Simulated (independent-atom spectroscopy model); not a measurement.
## CsSmZnTe₃: ion backscattering

Material: CsSmZnTe₃, density 5.575 g/cm³ (from a cell in the Crystallography Open Database). Simulated ion backscattering from a thin film (Rutherford cross sections with L'Ecuyer screening, mean atomic weights, no energy loss or resonances); ideal resolution, and atoms about as light as the ion give no peak.

Input settings:

```yaml
task: "rbs"
elements: ["Cs", "Sm", "Zn", "Te"]
counts: [1, 1, 1, 3]
density: 5.575   # g/cm^3
ion: "H"
ion_energy: 0.2   # MeV
scattering_angle: 165   # deg
```

Conditions: 0.2 MeV ¹H ions, scattering angle 165°.

| energy (keV) | assignment | relative intensity | kinematic factor | cross section (b/sr) |
| --- | --- | --- | --- | --- |
| 188.2 | Zn | 11.4 | 0.9412 | 29.5 |
| 193.9 | Te | 100.0 | 0.9694 | 86.3 |
| 194.1 | Cs | 37.1 | 0.9706 | 96.2 |
| 194.8 | Sm | 46.8 | 0.9740 | 121 |

Task: How do the shares of the listed intensity compare with the atomic fractions?

Result: Te: 51.2 % of the intensity, 50.0 % of the atoms; Sm: 23.9 % of the intensity, 16.7 % of the atoms; Cs: 19.0 % of the intensity, 16.7 % of the atoms; Zn: 5.8 % of the intensity, 16.7 % of the atoms. The Rutherford cross section grows roughly as Z².
